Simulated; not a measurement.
B₆P in space group R-3m (No. 166; B on 18h, B on 18h, P on 6c) at seven volumes, DFT-PBEsol with PAW potentials, shape and atoms relaxed at each. One row is withheld.

```json
[
 {"V (Å³/atom)": "7.883", "P (GPa)": "22.82", "gap on the k-mesh (eV)": "2.38"},
 {"V (Å³/atom)": "8.143", "P (GPa)": "14.13", "gap on the k-mesh (eV)": "2.39"},
 {"V (Å³/atom)": "8.403", "P (GPa)": "6.57", "gap on the k-mesh (eV)": "2.40"},
 {"V (Å³/atom)": "8.662", "P (GPa)": "-0.01", "gap on the k-mesh (eV)": "2.40"},
 {"V (Å³/atom)": "8.922", "P (GPa)": "?", "gap on the k-mesh (eV)": "?"},
 {"V (Å³/atom)": "9.182", "P (GPa)": "-10.70", "gap on the k-mesh (eV)": "2.39"},
 {"V (Å³/atom)": "9.442", "P (GPa)": "-15.02", "gap on the k-mesh (eV)": "2.36"}
]
```

Task: Fit the shown pressures and predict the withheld one.

Result: P = (3/2)B₀(x^(7/2) − x^(5/2))[1 + (3/4)(B′ − 4)(x − 1)] with x = (V₀/V)^(2/3). Least squares on the six rows gives V₀ = 8.662 Å³/atom, B₀ = 204 GPa, B′ = 3.64. At V = 8.922, x = 0.9805 and P = -5.72 GPa. The run itself gave -5.73 GPa.

Task: Do the same for the gap.

Result: A parabola in y = ln(V/V₀) gives E_g = 2.40 + (-0.1)y + (-4)y² eV; at y = 0.0296 that is 2.39 eV. The run gave 2.39 eV.

The workflow started from a Materials Project entry (that database holds measured and hypothetical structures alike); the Crystallography Open Database copy checked does not list it. Whether it is the stable phase at ambient conditions was not checked. Symmetry was held in the PBEsol relaxation; its stability against distortions is not shown here.

Potentials: the later of the program's two PAW sets.
